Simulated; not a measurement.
A starting guess for CdNi₃N:

```xyz
5
Lattice="3.8483 0.0000 0.0000 0.0000 3.8483 0.0000 0.0000 0.0000 3.8483" Properties=species:S:1:pos:R:3 pbc="T T T"
Cd     0.0000     0.0000     0.0000
Ni     0.0000     1.9242     1.9242
Ni     1.9242     0.0000     1.9242
Ni     1.9242     1.9242     0.0000
N      1.9242     1.9242     1.9242
```

Spin-polarised; directions of the starting spins, atom by atom: 0 ↑ ↑ ↑ 0.

**Question.** What pressure does PBEsol in a plane-wave PAW code find here?

**Answer.** -7.7 GPa.

**Question.** Cell and atoms are relaxed under the start's symmetry. What changes?

**Answer.** The volume shrinks by 3.9 % and the energy changes by -11 meV/atom; space group Pm-3m. Structure at the end of this first relaxation, on a coarse k-mesh:
```xyz
5
Lattice="3.7973 0.0000 0.0000 0.0000 3.7973 0.0000 0.0000 0.0000 3.7973" Properties=species:S:1:pos:R:3 pbc="T T T"
Cd     0.0000     0.0000     0.0000
Ni     0.0000     1.8986     1.8986
Ni     1.8986     0.0000     1.8986
Ni     1.8986     1.8986     0.0000
N      1.8986     1.8986     1.8986
```

The workflow started from an entry of the Crystallography Open Database (COD). Its standing as an ambient phase is unchecked. Symmetry was held in the PBEsol relaxation; its stability against distortions is not shown here. The workflow began spin-polarised and lost its moments.

Potentials: the later of the program's two PAW sets.
